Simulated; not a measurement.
C (diamond, space group No. 227), PBEsol in a plane-wave PAW code. The conduction-band minimum lies on the Γ–X line, 73 % of the way from Γ, with 6 equivalent valleys. Second derivatives d²E/dk² of the lowest band at one valley (eV·Å²), along Cartesian directions:

```
direction  d²E/dk²
---------  -------
[100]        4.693
[010]        26.59
[001]        26.59
[110]        15.64
[101]        15.64
[011]        26.57
```

**Question.** Find the principal effective masses, the density-of-states mass and the conductivity mass.

**Answer.** Off-diagonal terms follow from H_xy = H[110] − (H_xx + H_yy)/2, and m*/mₑ = 7.620 eV·Å² over each eigenvalue: 0.29, 0.29, 1.6. One valley's DOS mass (m₁m₂m₃)^(1/3) = 0.51, conductivity mass 3/(Σ 1/mᵢ) = 0.40 mₑ.

**Question.** What effective density of states Nc follows at 300 K for parabolic valleys?

**Answer.** Nc = 2.509e19 × 6 × (0.51)^(3/2) ≈ 5.5e19 cm⁻³.

**Question.** With the computed static dielectric constant 5.87 (mean of the diagonal), estimate a hydrogenic donor's binding energy and radius.

**Answer.** E = 13.606 eV × 0.40/5.87² ≈ 160 meV; a = 0.529 Å × ε/m* ≈ 7.8 Å. Semilocal masses tend to be too small where the gap is.

Space group Fd-3m (diamond). Symmetry was held in the PBEsol relaxation.

Potentials: the earlier of the program's two PAW sets. The files were generated under PBE; for other functionals the program regenerates the frozen cores, and for LDA and PBEsol the local potential too.
